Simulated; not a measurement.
Input:

Input:
```yaml
crystal:
  lattice:
    - [-1.5946696683, 1.5946696683, 1.5946696683]
    - [1.5946696683, -1.5946696683, 1.5946696683]
    - [1.5946696683, 1.5946696683, -1.5946696683]
  atoms:
    - { symbol: Al, position: [0.0, 0.0, 0.0] }
kpoints:
  mp_grid: { grid: [18, 18, 18] }
  band_path:
    path:
      - [[0.0, 0.0, 0.0], [0.5, -0.5, 0.5], [0.0, 0.0, 0.5], [0.0, 0.0, 0.0], [0.25, 0.25, 0.25], [0.5, -0.5, 0.5]]  # Γ-H-N-Γ-P-H
      - [[0.25, 0.25, 0.25], [0.0, 0.0, 0.5]]  # P-N
    npoints: 18
basis: { xc_grid: 2 }
hamiltonian:
  xc: lda
  pseudopotentials: { paw: { folder: ./paw }, kind: paw }
scf:
  n_extra_bands: 8
  convergence: { dr2_threshold: 0.0000000001 }
  occupations: { method: gaussian, width: 0.1 }
checkpoint: { write: metal.run }
output:
  forces: true
  stress: true
  eigenvalues: true
  cutoff_correction: 700 eV
  dos:
    e_range: [-15.0, 12.0]
    de: 0.05
    nscf_kmesh: { grid: [27, 27, 27] }
    projected: { site_lists: { cell: [Al] } }
```

Output (shortened):

```
Pseudopotential: Al, paw, valence charge 3
Functional definition: SPW92
Crystal: 1 atoms, lattice volume = 16.221 Å³
Basis set: ecut = 420 eV, 321 PW (Γ), exchange–correlation on 40×40×40 points (8 copies of the dense FFT grid, shifted against one another)
Bands: 10, of which v1, the nominal top of the filled ones, is band 2 counted from 1 (1 counted from 0)
Symmetry: 48 space group operations
Space group: Im-3m (ITA 229), of the structure as read, at distance tolerance 2.5e-5 Å
k-points: 195 of 5832
SCF iter   1: F=—  HF=-512.830887 eV  |F-HF|=—  |Δ(HF+E_count)|=         —  Δρ=1.89e-2  dr2=6.53e-2  ethr=3.10e-3  ⟨swp⟩=4.4  Hψ=13225  notcnv=0  defer=11
preconditioner: auto → none
SCF iter   2: F=—  HF=-512.791426 eV  |F-HF|=—  |Δ(HF+E_count)|=   3.95e-2  Δρ=8.83e-3  dr2=1.41e-2  ethr=2.18e-3  ⟨swp⟩=1.0  Hψ=3510  notcnv=0  defer=125
SCF iter   3: F=—  HF=-512.780050 eV  |F-HF|=—  |Δ(HF+E_count)|=   1.14e-2  Δρ=2.05e-4  dr2=4.37e-6  ethr=4.69e-4  ⟨swp⟩=1.1  Hψ=1476  notcnv=0  defer=287
SCF iter   4: F=—  HF=-512.780050 eV  |F-HF|=—  |Δ(HF+E_count)|=   4.25e-7  Δρ=1.39e-5  dr2=1.91e-8  ethr=1.46e-7  ⟨swp⟩=2.0  Hψ=1752  notcnv=0  defer=287
SCF iter   5: F=—  HF=-512.780050 eV  |F-HF|=—  |Δ(HF+E_count)|=   2.13e-8  Δρ=7.02e-7  dr2=7.30e-11  ethr=3.33e-12  ⟨swp⟩=7.0  Hψ=9617  notcnv=0
SCF iter   6: F=-512.780050 eV  HF=-512.780050 eV  |F-HF|=3.41e-13  |Δ(HF+E_count)|=  2.92e-11  Δρ=6.53e-8  dr2=4.73e-13  ethr=2.43e-12  ⟨swp⟩=1.1  Hψ=4406  notcnv=0
SCF 1 converged in 6 iterations: F = -512.780050 eV  dr2 = 4.73e-13
NSCF: frozen V_eff on 110 k-points
NSCF: frozen V_eff on 560 k-points
SCF converged after 6 iterations
Free energy (F): -512.780050 eV
Harris-Foulkes:  -512.780050 eV  (|F-HF|=3.41e-13)
Internal energy: -512.778382 eV  (E = F + TS)
E sigma→0 (E₀):  -512.779216 eV
Entropy (-TS):   -0.001668 eV (-1.668 meV/atom)
Estimated correction to a cutoff of 700 eV: -0.000292 eV
Fermi energy:    7.914387 eV
--- Per-component energies (eV) ---
  E_band       = 10.432973
  E_kinetic    = 22.753499
  E_local      = 10.182129  (includes V_loc(G=0)·N_el)
  E_nonlocal   = 10.854177
  E_hartree    = 0.060748
  E_xc         = -37.506601
  E_vxc        = -29.613870  (∫ρ·V_xc dr)
  E_paw        = -445.239059  (= ΣΔE_a)
  E_vpaw       = -3.864453  (= ΣTr[D̂ρ^β])
  E_aug_tail   = -0.000004  (compensation charges beyond the density's cutoff)
  E_ewald      = -73.938988
  E_core_change = 0.055717  (= ΣΔE_core)
  E_smearing   = -0.001668  (= −TS)
  E_closure    = 0.000000  (closes the sum)
  Σ components = -512.780050   (vs F -512.780050, Δ=0.00e0)
  [band-id]    e_kinetic+e_local+e_nonlocal+2·e_hartree+e_vxc+e_vpaw+e_augmentation_tail = 10.432973   (vs E_band 10.432973, Δ=3.62e-7)
--- Forces (eV/Å), atoms counted from 1 ---
  atom   1  Al     0.00000000     0.00000000     0.00000000
  max |Σ_I F_I| component: 0.0 eV/Å
--- Stress (GPa, compression-positive) ---
       -0.001972       0.000000       0.000000
        0.000000      -0.001972       0.000000
        0.000000       0.000000      -0.001972
  P = ⅓ Tr σ = -0.0020 GPa (-0.020 kbar)
--- Band table (eV; the first three rows and the last of 195) ---
  k-point 0: bands = ["-3.3035", "21.0786", "21.0786", "21.0786", "22.5817", "22.5817", "22.5817", "24.1999", "24.1999", "26.7507"]
  k-point 1: bands = ["-3.2139", "19.9630", "20.4150", "20.7292", "22.2204", "23.0494", "23.3898", "23.4590", "24.2459", "27.2795"]
  k-point 2: bands = ["-2.9454", "17.8734", "19.4455", "19.9406", "21.4406", "22.5419", "23.7178", "24.4269", "24.7907", "28.5363"]
  k-point 194: bands = ["9.7809", "9.7809", "9.7809", "10.9158", "10.9158", "13.4867", "32.6750", "32.6750", "32.6750", "38.4274"]
```

Cost: around 8 core-seconds (rough) on shared cores.

The workflow started from a Materials Project entry (that database holds measured and hypothetical structures alike); the Crystallography Open Database copy checked does not list it. It is not the phase usual at ambient conditions (space group No. 225). The LDA relaxation kept the symmetry of its start. At this level the phase is mechanically unstable.

Potentials: the earlier of the program's two PAW sets. The files were generated under PBE; for other functionals the program regenerates the frozen cores, and for LDA and PBEsol the local potential too.

The program is a plane-wave DFT code.
